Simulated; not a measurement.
Clean, relaxed (111) surface of InP, space group Fm-3m (No. 225) (top face towards +c; atoms held fixed, by place in the list: 1, 2, 3):

```
CELL_PARAMETERS angstrom
3.86019 0.00000 0.00000
-1.93010 3.34302 0.00000
0.00000 0.00000 24.87958
ATOMIC_POSITIONS crystal
P 0.33333 0.66667 0.34165
In 0.66667 0.33333 0.40499
P 0.00000 0.00000 0.46833
In 0.33333 0.66667 0.53146
P 0.66667 0.33333 0.59525
In 0.00000 0.00000 0.65389
```

Theory: DFT PBEsol, scalar-relativistic, plane waves, PAW. Settings: cutoff 420 eV, Γ-centred mesh 9×9×1 on the computed 6-atom cell, Gaussian smearing of 0.10 eV; no spin polarisation. A dipole correction removes the field between periodic images along c.

E_ads counts from the clean slab and the free adsorbate (spin-polarised where it has unpaired electrons); negative means bound. With the adsorbate the cell is lengthened along c to keep the vacuum.

**Question.** C (atom) is put at the bridge (In-In) at (0.50, 0.00) site, one adsorbate per 12.9 Å². What structure does it relax to?

**Answer.** E_ads = -6.29 eV. Contacts: C–P 1.81 Å, C–In 2.26 Å.

```
CELL_PARAMETERS angstrom
3.86019 0.00000 0.00000
-1.93010 3.34302 0.00000
0.00000 0.00000 26.87958
ATOMIC_POSITIONS crystal
P 0.33333 0.66667 0.31623
In 0.66667 0.33333 0.37485
P 0.00000 0.00000 0.43348
In 0.33351 0.66701 0.49137
P 0.66707 0.33413 0.54906
In 0.00088 0.00175 0.62956
C 0.66754 0.33508 0.61628
```

Each end is the local minimum or symmetric point that its start leads to. Where slab atoms move by over 1 Å the face has restacked or been rebuilt, which that row's energy includes. The slab is only 7.9 Å thick, so the energies aren't converged with thickness.

The adsorbed runs have no spin polarisation, so weakly bound open-shell ends lie too high.

The reference crystal is the rock-salt form of InP, which isn't its usual structure.

Wall-clock times, where recorded: PBEsol cell relaxation (2 atoms), 14 s on 2 threads; PBEsol relaxation (4 runs, 6 to 7 atoms), 45 s to 4.5 min each on 2 threads; PBEsol single point, 86 s on 4 threads. They ran on various Arm Neoverse and Intel Xeon processors (where recorded). Launch command of the longest: `dft run input.yaml --threads 2 --pin off --max-ram 5120MiB --backend cpu --events-out ev --progress --plain --runs-dir out`. Each time covers all that its run computed. Some hosts were shared, and the program was a development build.
